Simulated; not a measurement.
A starting guess for Y:

```yaml
crystal:
  lattice:
    - [3.65000, 0.00000, 0.00000]
    - [-1.82500, 3.16099, 0.00000]
    - [0.00000, 0.00000, 5.73415]
  atoms:
    - { symbol: Y, position: [0.33333, 0.66667, 0.75000] }
    - { symbol: Y, position: [0.66667, 0.33333, 0.25000] }
```

Q: What pressure does the unnamed program at the PBE+D3(BJ) level (PAW) find here?

A: -2.0 GPa.

Q: Cell and atoms are relaxed under the start's symmetry. What changes?

A: The volume shrinks by 4.9 % and the energy changes by -11 meV/atom; space group P6_3/mmc. Structure at the end of this first relaxation, on a coarse k-mesh:
```yaml
crystal:
  lattice:
    - [3.60824, 0.00000, 0.00000]
    - [-1.80412, 3.12483, 0.00000]
    - [0.00000, 0.00000, 5.58277]
  atoms:
    - { symbol: Y, position: [0.33333, 0.66667, 0.75000] }
    - { symbol: Y, position: [0.66667, 0.33333, 0.25000] }
```

The PBE+D3(BJ) relaxation kept the symmetry of its start. No spin polarisation was allowed. The pairwise dispersion correction was not fitted to metals.

Potentials: the later of the program's two PAW sets.
